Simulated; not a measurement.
Task: Monolayer Pt (flat honeycomb-type, P6/mmm in the vacuum cell, 2 atoms) is relaxed with the unnamed program at the PBE level (PAW). What in-plane lattice constant results?

Result: a = 4.219 Å.

Electronic character: metallic. Work function: 6.27 eV. Magnetic order: ferromagnetic. Net moment: 0.53 μB per atom.

The layer was typed in or built on a layer type; whether it exists free-standing was not checked. It is flat by the symmetry kept. Symmetry was held in the PBE relaxation; its stability against distortions is not shown here. Spin order of the final state: ferromagnetic. Three antiferromagnetic starts, tried on coarser k-meshes, lost their moments and ended non-magnetic and slightly higher in energy; other states were not ruled out. Spin–orbit coupling is left out wherever it is not named.

Potentials: the later of the program's two PAW sets.
